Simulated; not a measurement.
TaAl (CsCl type), relaxed with PBE (plane waves, PAW): a = b = c = 3.225 Å, α = β = γ = 90.00°.

* **ΔH_f (eV/atom)**: 0.09
* **B₀ by P(V) fit (GPa)**: 151

### Question
The same phase is relaxed and computed with PBEsol in the same code. What are the cell and these values now?

### Answer
a = b = c = 3.1962 Å, α = β = γ = 90.00°.

* **ΔH_f (eV/atom)**: 0.10
* **B₀ by P(V) fit (GPa)**: 161

Typed or built starts, not in the databases checked: TaAl, CsCl type. Unstable at this level: TaAl, CsCl type with PBEsol. All cells were relaxed under the symmetry of their starts (and spin orders); stability against distortions was not tested throughout. Named crystals with no word on spin ran without spin polarisation. Spin–orbit coupling is left out wherever it is not named.

Potentials: the earlier of the program's two PAW sets. The files were generated under PBE; for other functionals the program regenerates the frozen cores, and for LDA and PBEsol the local potential too.

The program is a plane-wave DFT code.

Formation energies count from the lowest solids of the elements computed at the same level, not from gases.
